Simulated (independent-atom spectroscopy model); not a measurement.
**X-ray reflectivity of GaN / La / Rh / CeO₂ / Si**

Model calculation of the specular X-ray reflectivity by Parratt recursion with Névot-Croce roughness and Henke factors; no beam divergence or background; θ is the grazing angle of incidence, not 2θ. Photon energy 8047.8 eV; layers from the top.

| layer | density (g/cm³) | thickness (nm) | roughness of its top (nm) |
| --- | --- | --- | --- |
| GaN | 5.26 | 5.11 | 0.41 |
| La | 5.98 | 3.07 | 0.41 |
| Rh | 12.37 | 43.2 | 0.69 |
| CeO₂ | 6.21 | 1.99 | 0.66 |
| Si | 2.33 | substrate | 0.4 |

```csv
θ (°),log₁₀ R
0.07,-0.01
0.09,-0.01
0.11,-0.01
0.13,-0.01
0.15,-0.02
0.17,-0.02
0.19,-0.02
0.21,-0.03
0.23,-0.03
0.25,-0.04
0.27,-0.05
0.29,-0.06
0.31,-0.07
0.33,-0.09
0.35,-0.12
0.37,-0.16
0.39,-0.23
0.41,-0.32
0.43,-0.45
0.45,-0.61
0.47,-0.77
0.49,-0.95
0.51,-1.11
0.53,-1.18
0.55,-1.20
0.57,-1.43
0.59,-1.28
0.61,-1.44
0.63,-1.70
0.65,-1.52
0.67,-1.66
0.69,-2.10
0.71,-1.96
0.73,-1.95
0.75,-2.42
0.77,-2.88
0.79,-2.54
0.81,-2.70
0.83,-3.46
0.85,-4.55
```

The reflectivity stays below one half from 0.41° on. Away from its ends the grid shows 4 minima deeper than 0.02 in log₁₀ R, and log₁₀ R is -4.5 at 0.85°.
